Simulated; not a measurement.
A plane-wave DFT run (scalar-relativistic PAW potentials unless the input names others): input and command.

```yaml
crystal:
  lattice:
    - [3.8866154608, 0.0, 0.0]
    - [0.0, 3.8866154608, 0.0]
    - [0.0, 0.0, 3.8866154608]
  atoms:
    - { symbol: Li, position: [0.0, 0.4881358276, 0.5] }
    - { symbol: Li, position: [0.5, 0.0061159261, 0.5] }
    - { symbol: Li, position: [0.5, 0.4881358276, 0.0] }
    - { symbol: Cl, position: [0.0, -0.0023580131, 0.0] }
    - { symbol: O, position: [0.5, 0.5128646635, 0.5] }
basis:
  ecutwfc: 420
kpoints:
  mp_grid: { grid: [6, 6, 6] }
hamiltonian:
  xc: pbe
scf:
  max_iter: 80
output:
  forces: true
  eigenvalues: true
  stress: true
```

```bash
dft run input.yaml --threads 2 --pin off --max-ram 5120MiB --backend cpu --events-out ev --progress --plain --runs-dir out
```

Q: What is wrong with this input?

A: The program refuses it, because of no occupation method (scf.occupations: {"method": "gaussian", "width": 0.05} → not typed). With the sound run's settings it is accepted.

Abridged log:
```
Error: YAML parse error: `scf.occupations.method` is required: fixed only where the cell keeps a band gap throughout the run, explicit beside scf.occupations.values (under evaluate: without them), else a smearing such as fermi_dirac (scf.occupations.width is optional; its entry in the input reference gives the default)
```